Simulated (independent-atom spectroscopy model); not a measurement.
Model calculation of the angle-resolved photoelectron peak ratio of a uniform film on a substrate, with effective attenuation lengths from TPP-2M inelastic mean free paths (nominal band gaps) corrected for elastic scattering by the single-scattering albedo, Dirac-Hartree-Slater cross sections, magic-angle geometry in the dipole approximation. Angles are from the surface normal. Film WSe₂ (8.57 g/cm³) on SiC (3.21 g/cm³), photon energy 5414.7 eV, peaks W 3d5/2 (film) and Si 1s (substrate).

Attenuation lengths: 4.45 nm for the film peak in the film, 4.41 nm for the substrate peak in the film and 5.94 nm in the substrate.

Question: The model is R = R∞·[1 − exp(−d/(L_f cos θ))]/exp(−d/(L_s cos θ)), with L_f and L_s the lengths of the film and substrate peaks in the film, and R∞ = 0.8716 the ratio of the two bulk signals. How thick is the film?

```csv
emission angle (°),film/substrate ratio
0,9.66
10,10.1
20,11.5
30,14.6
40,21.7
45,28.7
50,41.3
55,66.4
```

Answer: d = 11 nm. At normal emission 1 − exp(−d/L_f) = 0.916 and exp(−d/L_s) = 0.0827, which gives R ≈ 9.66.
